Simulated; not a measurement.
The relaxed structure here is the omega form of Hf, known as a high-pressure phase and relaxed here at zero pressure. At ambient conditions Hf is hexagonal close-packed (space group No. 194).

A relaxed structure of Hf. Space group P6/mmm (No. 191). Calculation: PBEsol (plane waves to 420 eV, PAW, scalar-relativistic).

```cif
data_Hf3
_chemical_formula_sum 'Hf3'
_space_group_name_H-M_alt 'P6/mmm'
_space_group_IT_number 191
_space_group_name_Hall '-P 6 2'
_cell_length_a 4.91910
_cell_length_b 4.91910
_cell_length_c 3.06109
_cell_angle_alpha 90.000
_cell_angle_beta 90.000
_cell_angle_gamma 120.000
loop_
_atom_site_label
_atom_site_type_symbol
_atom_site_symmetry_multiplicity
_atom_site_Wyckoff_symbol
_atom_site_fract_x
_atom_site_fract_y
_atom_site_fract_z
_atom_site_occupancy
Hf1 Hf 1 a 0.00000 0.00000 0.00000 1
Hf2 Hf 2 d 0.33333 0.66667 0.50000 1
```

Volume per atom: 21.38 Å³
Band gap: zero (metallic)
Density of states at the Fermi level: about 0.84 states/eV/atom (0.05 eV Fermi–Dirac broadening, 11×11×15 k-mesh)
Shortest distances: Hf–Hf 2.84 Å
k-mesh: 11×11×15

Band energies at high-symmetry points (eV from the Fermi level; labels of this space group; no spin-orbit coupling), from −5 eV up to 2.7 eV:

```json
[
 {"point": "Γ", "energies": "-2.62 -0.63 -0.63 -0.63 -0.60 -0.60 1.11 2.16 2.16"},
 {"point": "M", "energies": "-4.66 -4.52 -3.64 -0.50 -0.46 -0.38 0.17 0.87 1.21 1.57"},
 {"point": "K", "energies": "-4.45 -4.15 -4.15 -0.33 -0.33 -0.10 0.20 0.55 0.55 2.39 2.39 2.41"},
 {"point": "A", "energies": "-3.27 -2.65 -2.65 -2.17 -1.98 -1.98 1.42 1.42 2.07 2.07"},
 {"point": "L", "energies": "-3.24 -3.03 -2.09 -1.48 -0.81 -0.69 0.57 0.62 1.13 1.72"},
 {"point": "H", "energies": "-3.52 -2.05 -2.05 -1.23 -1.23 -1.12 0.73 0.73 1.18 1.18"}
]
```

No spin polarisation in the result.

The run could not lose the symmetry of its start: the end is stationary, and may be a saddle point rather than a minimum.

All atoms sit on sites fixed by symmetry, so only the cell could relax.
